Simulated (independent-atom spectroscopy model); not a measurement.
## X-ray reflectivity of Ti / HfO₂ / SrTiO₃ / SiC

Calculated: specular X-ray reflectivity by Parratt recursion with Névot-Croce roughness and Henke factors; no beam divergence or background; θ is the grazing angle of incidence, not 2θ. Photon energy 8047.8 eV; layers from the top.

```
 layer  density (g/cm³)  thickness (nm)  roughness of its top (nm)
    Ti             4.04            26.8                       0.64
  HfO₂             8.46            22.2                       0.77
SrTiO₃             5.12            41.5                       0.38
   SiC             3.21       substrate                       0.26
```

(θ (°), log₁₀ R): (0.060, -0.02), (0.070, -0.02), (0.080, -0.02), (0.090, -0.02), (0.100, -0.03), (0.110, -0.03), (0.120, -0.03), (0.130, -0.04), (0.140, -0.04), (0.150, -0.05), (0.160, -0.05), (0.170, -0.06), (0.180, -0.06), (0.190, -0.07), (0.200, -0.07), (0.210, -0.08), (0.220, -0.09), (0.230, -0.10), (0.240, -0.12), (0.250, -0.14), (0.260, -0.16), (0.270, -0.21), (0.280, -0.28), (0.290, -0.43), (0.300, -0.82), (0.310, -1.84), (0.320, -0.80), (0.330, -0.49), (0.340, -0.44), (0.350, -0.51), (0.360, -0.70), (0.370, -1.10), (0.380, -1.58), (0.390, -1.32), (0.400, -1.18), (0.410, -1.19), (0.420, -1.25), (0.430, -1.39), (0.440, -1.33), (0.450, -1.23), (0.460, -1.33), (0.470, -1.66), (0.480, -2.21), (0.490, -3.05), (0.500, -3.14), (0.510, -2.19), (0.520, -1.91), (0.530, -1.97), (0.540, -2.22), (0.550, -2.19), (0.560, -1.99), (0.570, -1.96), (0.580, -2.02), (0.590, -2.02), (0.600, -1.99), (0.610, -2.12), (0.620, -2.52), (0.630, -3.53), (0.640, -3.38), (0.650, -2.93)

The reflectivity stays below one half from 0.29° on. Away from its ends the grid shows 7 minima deeper than 0.02 in log₁₀ R, and log₁₀ R is -2.9 at 0.65°.
